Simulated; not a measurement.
Sn:
```xyz
1
Lattice="3.1164 0.0000 0.0000 -1.5582 2.6989 0.0000 0.0000 0.0000 26.0000" Properties=species:S:1:pos:R:3 pbc="T T F"
Sn     0.0000     0.0000    13.0000
```
The layer is periodic in x and y and isolated along z.

Relaxed with r²SCAN+D4.

Q: All from r²SCAN+D4 in a plane-wave PAW code, unless another level is named. Give the electronic character.

A: metallic.

Q: Predict the work function.

A: 4.40 eV.

Q: And the gap with spin–orbit coupling?

A: none.

Space group P6/mmm (flat triangular-type). The layer was typed in or built on a layer type; whether it exists free-standing was not checked. It is flat by the symmetry kept. The r²SCAN+D4 relaxation kept the symmetry of its start; whether a distortion lowers the energy is not shown. The pairwise dispersion correction was not fitted to metals. Spin–orbit coupling is left out wherever it is not named.

Potentials: the later of the program's two PAW sets.
